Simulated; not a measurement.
CaCl$_{2}$ (rutile, P4_2/mnm) at seven volumes, r²SCAN in a plane-wave PAW code, shape and atoms relaxed at each. One row is withheld.

```
V (Å³/atom)  P (GPa)
-----------  -------
25.909          4.17
26.763             ?
27.617          1.16
28.472          0.00
29.326         -0.98
30.180         -1.79
31.034         -2.46
```

Task: Fit the shown pressures and predict the withheld one.

Result: Third-order Birch–Murnaghan: P = (3/2)B₀(x^(7/2) − x^(5/2))[1 + (3/4)(B′ − 4)(x − 1)] with x = (V₀/V)^(2/3). Least squares on the six rows gives V₀ = 28.470 Å³/atom, B₀ = 35.22 GPa, B′ = 4.84. At V = 26.763, x = 1.0421 and P = 2.53 GPa. The run itself gave 2.54 GPa.

The workflow started from a Materials Project entry (that database holds measured and hypothetical structures alike); the Crystallography Open Database copy checked does not list it. COD files the formula under space group No. 58. Whether it is the stable phase at ambient conditions was not checked. The cell was relaxed with r²SCAN under the symmetry of its start; whether a distortion lowers the energy is not shown.

Potentials: the later of the program's two PAW sets.
